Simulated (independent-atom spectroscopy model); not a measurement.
Angle-resolved photoemission from 0.41 nm TiSi₂ on SrTiO₃

Simulated: angle-resolved photoelectron peak ratio of a uniform film on a substrate, with effective attenuation lengths from TPP-2M inelastic mean free paths (nominal band gaps) corrected for elastic scattering by the single-scattering albedo, Dirac-Hartree-Slater cross sections, magic-angle geometry in the dipole approximation. Angles are from the surface normal. Film TiSi₂ (3.68 g/cm³) on SrTiO₃ (5.12 g/cm³), photon energy 1486.7 eV, peaks Si 2s (film) and O 1s (substrate).

Attenuation lengths: 2.38 nm for the film peak in the film, 1.78 nm for the substrate peak in the film and 1.58 nm in the substrate.

The ratio is R = R∞·[1 − exp(−d/(L_f cos θ))]/exp(−d/(L_s cos θ)), with L_f and L_s the first two lengths and R∞ = 0.4178 the ratio of the bulk signals, which holds the third.

| emission angle (°) | film/substrate ratio |
| --- | --- |
| 0 | 0.0831 |
| 10 | 0.0845 |
| 20 | 0.0892 |
| 30 | 0.0981 |
| 40 | 0.113 |
| 45 | 0.125 |
| 50 | 0.140 |
| 55 | 0.162 |
